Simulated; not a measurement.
Pressure against volume in CsAu

The cell was found from a structure generator's guess, not taken from experiment.

Method: DFT PBE, scalar-relativistic, plane waves, PAW. The final run on the 4-atom cell used 420 eV, a Γ-centred 8×8×8 mesh, 0.02 eV smearing and no spin polarisation.

```cif
data_structure
_symmetry_space_group_name_H-M 'Cmcm'
_symmetry_Int_Tables_number 63
_cell_length_a 5.1093
_cell_length_b 12.9078
_cell_length_c 5.1068
_cell_angle_alpha 90.000
_cell_angle_beta 90.000
_cell_angle_gamma 90.000
_cell_volume 336.79
loop_
_atom_site_label
_atom_site_type_symbol
_atom_site_symmetry_multiplicity
_atom_site_Wyckoff_symbol
_atom_site_fract_x
_atom_site_fract_y
_atom_site_fract_z
_atom_site_occupancy
Cs1 Cs 4 c 0.00000 0.36017 0.75000 1
Au1 Au 4 c 0.00000 0.06159 0.75000 1
```

The cell was set to several volumes, with shape and atoms relaxed at each where symmetry leaves them free. Pressure is positive in compression, and energies count from the lowest row.

| row | V (Å³/atom) | P (GPa) | ΔE (meV/atom) | gap on mesh (eV) |
| --- | --- | --- | --- | --- |
| 1 | 37.047 | 2.15 | 29.9 | 0.24 |
| 2 | 38.310 | ? | ? | ? |
| 3 | 39.573 | 0.89 | 6.6 | 0.33 |
| 4 | 40.836 | 0.40 | 1.6 | 0.37 |
| 5 | 42.099 | 0.00 | 0.0 | 0.41 |
| 6 | 43.362 | -0.33 | 1.3 | 0.45 |
| 7 | 44.625 | -0.60 | 5.0 | 0.49 |
| 8 | 46.309 | -0.86 | 12.7 | 0.56 |

Problem. Find B = −V·ΔP/ΔV from rows 4 and 6 and from rows 1 and 3, and from the two its slope B′ and its value B0 at zero pressure.

Solution. Rows 4 and 6 give −(40.836 + 43.362)/2 × (-0.33 − (0.40))/(43.362 − 40.836) = 12.2 GPa at a mean pressure of 0.04 GPa. Rows 1 and 3 give −(37.047 + 39.573)/2 × (0.89 − (2.15))/(39.573 − 37.047) = 19.1 GPa at a mean pressure of 1.52 GPa. So B′ = (19.1 − 12.2)/(1.52 − (0.04)) = 4.66 and B0 = 12.2 − 4.66 × (0.04) = 12.0 GPa. A third-order Birch–Murnaghan fit to all the energies gives B0 = 12.0 GPa and B′ = 5.4.

Problem. Estimate the pressure and energy of row 2.

Solution. From row 5, V0 = 42.099 × (1 + (0.00)/12.0) = 42.099 Å³/atom. Murnaghan's form P = (B0/B′)·[(V0/V)^B′ − 1] gives (12.0/4.66) × [(42.099/38.310)^4.66 − 1] = 1.42 GPa; the computed pressure is 1.46 GPa, so the estimate is off by -0.04 GPa. The work of compression from row 3, with the mean of the two pressures, gives ΔE = 6.6 + (1.42 + 0.89)/2 × (39.573 − 38.310)/160.2 × 1000 = 15.7 meV/atom (1 eV/Å³ = 160.2 GPa); the computed value is 15.8 meV/atom.

Problem. Fit the gap against pressure through the other rows and estimate it at the computed pressure of row 2.

Solution. Over the 7 rows the mean pressure is 0.2357 GPa and the mean gap is 0.407 eV. The sums of products of deviations are S_xx = 6.394 and S_xy = -0.6382, so the slope is -0.6382/6.394 = -0.09981 (r = -0.97, rms misfit 0.02 eV). At 1.46 GPa the line gives 0.407 + (-0.09981) × (1.46 − 0.2357) = 0.28 eV. The computed value is 0.29 eV, so the line is off by -0.01 eV, no more than the largest miss among the fitted rows (0.04 eV).

Spin–orbit coupling, which can matter for Au, is left out. Kohn–Sham gaps at this level usually fall short of measured ones. All volumes keep the k mesh of the relaxed cell. A later test with randomly moved atoms came back to the same energy, though modes that don't fit the test's cell weren't probed.

Wall-clock times with 4 atoms in the input, where recorded: PBE cell relaxation (2 runs), 14 to 88 s each; PBE fixed-volume relaxation (7 runs), 49 to 79 s each. They ran on one thread of AMD EPYC 9R45 (Zen 5). Launch command: `dft run input.yaml --threads 1 --pin off --max-ram 2560MiB --backend cpu --events-out ev --progress --plain --runs-dir out`. The times give a sense of scale, and aren't a controlled comparison. The hosts were shared, so the times are rough. The program was a development build.
